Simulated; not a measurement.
**NbCd$_{3}$ under strain**

Computed with DFT PBEsol, scalar-relativistic, plane waves, PAW. (420 eV cutoff, 12×12×12 k-mesh, Gaussian smearing of 0.10 eV, no spin polarisation)

Starting point, cell and atoms relaxed:

```
Nb Cd
1.0
     4.23136    0.00000    0.00000
     0.00000    4.23136    0.00000
     0.00000    0.00000    4.23136
Nb Cd
1 3
Cartesian
  0.0000 0.0000 0.0000
  0.0000 2.1157 2.1157
  2.1157 0.0000 2.1157
  2.1157 2.1157 0.0000
```

Deformation: uniaxial strain along c, with the lengths of a and b and the atoms relaxed and the angles held, all within the symmetry that the strain leaves. Energies are extrapolated to zero smearing.

| strain (%) | ΔE (meV/atom) | a (Å) | b (Å) | c (Å) |
| --- | --- | --- | --- | --- |
| -6.0 | 21.4 | 4.334 | 4.334 | 3.977 |
| -4.0 | 9.4 | 4.296 | 4.296 | 4.062 |
| -2.0 | 2.4 | 4.262 | 4.262 | 4.147 |
| +0.0 | 0.0 | 4.231 | 4.231 | 4.231 |
| +2.0 | 2.4 | 4.203 | 4.203 | 4.316 |
| +4.0 | 9.9 | 4.180 | 4.180 | 4.401 |
| +6.0 | 22.4 | 4.158 | 4.158 | 4.485 |

(1) What stiffness (1/V) d²E/dε² at zero strain does a cubic fit over all points give?

(2) How does the free axis a answer a small strain?

## Answers

(1) A cubic fit gives (1/V) d²E/dε² = 103 GPa at zero strain (Young's modulus along this axis, angles held).

(2) Between the innermost points its strain is -0.35 times the applied one.

Cost: 7 runs of about 13 core-minutes in all, on Intel Xeon Platinum 8259CL (Skylake/Cascade Lake) (shared hosts).